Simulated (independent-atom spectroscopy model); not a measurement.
**SrEuMgWO₆: electron backscattering and penetration**

Material: SrEuMgWO₆, density 7.014 g/cm³ (from a DFT-relaxed cell). Monte Carlo simulation with 6000 electron tracks, free-atom Dirac elastic cross sections and the Joy-Luo stopping power; no straggling, secondaries or channelling.

Input settings:

```yaml
task: "sem"
elements: ["Sr", "Eu", "Mg", "W", "O"]
counts: [1, 1, 1, 1, 6]
density: 7.014   # g/cm^3
beam_energy: [3, 7, 15]   # keV
tilt: 30   # deg
```

Beam tilt 30° from the normal.

```tsv
beam (keV)	backscatter coefficient	mean exit energy / beam energy	depth holding 99 % of tracks (nm)	median deposition depth (nm)	radius holding 90 % of exits (nm)
3	0.38	0.71	71	20	37
7	0.39	0.73	250	73	130
15	0.41	0.74	830	230	470
```

Run: 0.53 s of CPU time on 1 thread of Intel(R) Xeon(R) Processor @ 2.60GHz (shared host), peak memory 0.87 GiB.
